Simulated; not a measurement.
BaTiO3:
Space group R3m, hexagonal axes (No. 160); a = 5.5762 Å, b = 5.5762 Å, c = 6.8415 Å, α = 90.00°, β = 90.00°, γ = 120.00°

```
atom  site  symmetry       x       y       z
----  ----  --------  ------  ------  ------
Ba      3a        3m  0.0000  0.0000  0.9989
Ti      3a        3m  0.0000  0.0000  0.5075
O       9b        .m  0.1680  0.3361  0.3215
```
(The calculation used a cell of 5 atoms; values per cell refer to that cell.)

Relaxed with LDA.

Question: Decompose the optical modes at the zone centre into irreducible representations, and say which are infrared and Raman allowed.

Answer: Point group 3m: Γ_opt = 3A1 + A2 + 4E. Infrared: A1, E. Raman: A1, E.

Question: Assign frequencies (DFPT, plane-wave PAW LDA; without the LO–TO term).

Answer: E 156, A1 177, E 183, A1 220, A2 281, E 294, E 484, A1 511 cm⁻¹.

This is a known low-temperature phase of the composition, computed here at zero pressure and temperature. The cell was relaxed with LDA under the symmetry of its start; of distortions, only those at the zone centre were tested. No spin polarisation was allowed. Scalar-relativistic: spin–orbit coupling is off unless named, which matters more the heavier the elements.

Potentials: the earlier of the program's two PAW sets. The files were generated under PBE; for other functionals the program regenerates the frozen cores, and for LDA and PBEsol the local potential too.
